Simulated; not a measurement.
VBr$_{3}$: settings compared

The command:

```bash
dft run input.yaml --threads 1 --pin off --max-ram 2560MiB --backend cpu --events-out ev --progress --plain --runs-dir out
```

The input file (plane waves):

```yaml
crystal:
  lattice:
    - [3.20374, 5.549035, 0.0]
    - [-3.20374, 5.549035, 0.0]
    - [-3.20374, 1.849675, 6.160218]
  atoms:
    - { symbol: V, position: [0.3333, 0.3334, 0.9999] }
    - { symbol: V, position: [0.6667, 0.6666, 0.0001] }
    - { symbol: Br, position: [0.078, 0.1773, 0.234] }
    - { symbol: Br, position: [0.7447, 0.844, 0.234] }
    - { symbol: Br, position: [0.4113, 0.5107, 0.234] }
    - { symbol: Br, position: [0.922, 0.8227, 0.766] }
    - { symbol: Br, position: [0.2553, 0.156, 0.766] }
    - { symbol: Br, position: [0.5887, 0.4893, 0.766] }
  symmetry: { tolerance: 0.0003 }
kpoints:
  mp_grid: { grid: [4, 4, 4], shift: [0, 0, 0] }
magnetization:
  spin_polarized: false
scf:
  occupations: { method: gaussian, width: 0.0191 }
hamiltonian:
  pseudopotentials: { kind: paw }
  xc: pbe
basis:
  ecutwfc: 420
output:
  forces: true
  stress: true
  eigenvalues: true
```

Origin of the cell: a known structure type with other elements, at an estimated volume, so it need not be a known compound.

Output of this run (shortened):

```
Warning: crystal.lattice misses the space group found at crystal.symmetry.tolerance 3.0e-4 in a digit that the deck types, which is why this is a warning: making the lattice exact moves one o […]
Pseudopotentials: kind: paw
Pseudopotential: V, paw, valence charge 13, recommended cutoff 420 eV (normal), V.paw
Pseudopotential: Br, paw, valence charge 7, recommended cutoff 420 eV (normal), Br.paw
Functional definition: PBE
  exchange = pbe_x(kappa = kappa, mu = beta*pi^2/3)
  correlation = pbe_c(beta = beta)
Crystal: 8 atoms, lattice volume = 219.029 Å³
Basis set: ecut = 420 eV, 4269 PW (Γ), exchange–correlation on 90×90×100 points (8 copies of the dense FFT grid, shifted against one another)
Bands: 42, of which v1, the nominal top of the filled ones, is band 34 counted from 1 (33 counted from 0)
Symmetry: 6 space group operations
Space group: R-3 (ITA 148), of the structure as read, at distance tolerance 1.8e-3 Å
[… 5 lines left out …]
Initial density: superposition of atomic densities (neutral atoms: chi_scale 0, normalization atom), corrected by the library's trained network
Functional: x = pbe(κ = 0.804, μ = 0.219515), c = pbe(β = 0.066725)
SCF iter   1: F=—  HF=-22529.393995 eV  Δρ=3.94e-3  dr2=1.67e-2
SCF iter   2: F=—  HF=-22529.420481 eV  Δρ=9.67e-3  dr2=7.45e-2  defer=37
SCF iter   3: F=—  HF=-22529.401837 eV  Δρ=7.93e-4  dr2=1.33e-3  defer=37
SCF iter   4: F=—  HF=-22529.401748 eV  Δρ=3.99e-4  dr2=3.23e-4  defer=37
SCF iter   5: F=—  HF=-22529.401702 eV  Δρ=2.13e-4  dr2=1.56e-4  defer=37
SCF iter   6: F=—  HF=-22529.401694 eV  Δρ=1.98e-4  dr2=1.09e-4  defer=37
SCF iter   7: F=—  HF=-22529.401689 eV  Δρ=5.69e-5  dr2=1.01e-5  defer=37
SCF iter   8: F=—  HF=-22529.401700 eV  Δρ=1.13e-5  dr2=1.85e-7  defer=37
SCF iter   9: F=-22529.401700 eV  HF=-22529.401700 eV  Δρ=3.58e-6  dr2=2.80e-8
SCF 1 converged in 9 iterations: F = -22529.401700 eV  dr2 = 2.80e-8
SCF converged after 9 iterations
Free energy (F): -22529.401700 eV
Harris-Foulkes:  -22529.401700 eV  (|F-HF|=2.29e-9)
Internal energy: -22529.397259 eV  (E = F + TS)
E sigma→0 (E₀):  -22529.399480 eV
Entropy (-TS):   -0.004441 eV (-0.555 meV/atom)
Fermi energy:    5.195328 eV
--- Per-component energies (eV) ---
  E_band       = -683.716336
  E_kinetic    = 1458.636145
  E_local      = -5322.415073  (includes V_loc(G=0)·N_el)
  E_nonlocal   = 332.757055
  E_hartree    = 2126.710922
  E_xc         = -1839.862646
  E_vxc        = -941.719594  (∫ρ·V_xc dr)
  E_paw        = -15705.524442  (= ΣΔE_a)
  E_vpaw       = -464.389648  (= ΣTr[D̂ρ^β])
  E_aug_tail   = 0.000513  (compensation charges beyond the density's cutoff)
  E_ewald      = -3579.699733
  E_smearing   = -0.004441  (= −TS)
  Σ components = -22529.401700   (vs F -22529.401700, Δ=0.00e0)
--- Forces (eV/Å), atoms counted from 1 ---
  atom   1  V     -0.000000     0.000000    -0.010198
  atom   2  V      0.000000    -0.000000     0.010198
  atom   3  Br    -0.215140     0.358717    -0.230315
  atom   4  Br    -0.203088    -0.365675    -0.230316
  atom   5  Br     0.418228     0.006958    -0.230315
  atom   6  Br     0.215140    -0.358717     0.230315
  atom   7  Br     0.203088     0.365675     0.230316
  atom   8  Br    -0.418228    -0.006958     0.230315
  max |Σ_I F_I| component: 1.67e-16 eV/Å
--- Stress (GPa, compression-positive) ---
       -3.630630      -0.000000      -0.000000
        0.000000      -3.630630      -0.000001
        0.000000      -0.000001      -0.309586
  P = ⅓ Tr σ = -2.5236 GPa (-25.236 kbar)
```

The same input was run again with these changes:

1. `scf.algorithm` default → density_mixing
2. `basis.ecutrho_ratio` default → 4; `scf.n_extra_bands` default → 32
3. `hamiltonian.xc` pbe → pbesol
4. `basis.ecutwfc` 420 → "200 eV"

```
 run        end  SCF iterations  P (GPa)  max force component (eV/Å)  moment (μB)  ΔE(σ→0) (meV/atom)
base  converged               9    -2.52                       0.418            –                   0
   1  converged               9    -2.52                       0.418            –                0.00
   2  converged               8    -2.52                       0.418            –                0.00
   3  converged               9    -5.19                       0.529            –                   –
   4  converged              11    -1.24                       0.423            –             2436.05
```

Energies are compared only where functional, datasets, charge and starting cell are the same.

Not properties of the system: run 4 (too coarse or loose: `basis.ecutwfc` = "200 eV").

Caveats of the base run: no spin polarisation, so a magnetic state may lie lower; the k mesh is coarse if the cell is a metal.

Run 4: the cutoff lies below the datasets' advice.

Time of the base run: 3.6 s on 1 thread of AMD EPYC 9R45 96-Core Processor (Zen 5) (shared host), peak memory 0.52 GiB, from the program's own first density.
